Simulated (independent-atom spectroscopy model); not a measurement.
Calculated thin-foil intensities (RBEB ionisation, xraylib yields and rates) for an ideal detector. Only a fixed set of main lines is modelled (Kα, Kβ; from Sc Lℓ, Lη, Lα, Lβ1-4,6,15, Lγ1-3; from Gd Mα and Mβ, which are rough), and Siegbahn partners within 80 eV are merged at their weighted mean. Lines under 0.5 % are left out. Conditions: 120 keV beam, spectrum up to 10 keV.

Q: Every element of the compound shows at least one peak. Which elements are present, and in what ratio?

```
energy (keV)  relative intensity
       0.525                35.2
       2.622                63.2
       2.767                 3.7
       2.816                 5.1
       2.957                 1.1
       3.133               100.0
       3.317                38.6
       3.389                 9.7
       3.430                0.72
       3.528                10.1
       3.718                 4.0
       3.951                 1.8
```

In this model the signal per atom, relative to the largest, is 0.528 for the peak at 0.525, 0.948 for the peak at 2.622, 1.00 for the peak at 3.133.

A: Cd₃Cl₂O₂. Assignments: 0.525 O Kα1,2, 2.622 Cl Kα1,2, 2.767 Cd Lℓ, 2.816 Cl Kβ1,3, 2.957 Cd Lη, 3.133 Cd Lα1,2, 3.317 Cd Lβ1, 3.389 Cd Lβ3,4, 3.430 Cd Lβ6, 3.528 Cd Lβ2,15, 3.718 Cd Lγ1, 3.951 Cd Lγ2,3. Intensity over signal per atom gives O 35.2/0.528 ≈ 67, Cl 63.2/0.948 ≈ 67, Cd 100.0/1.00 ≈ 100, in the ratio 2 : 2 : 3.
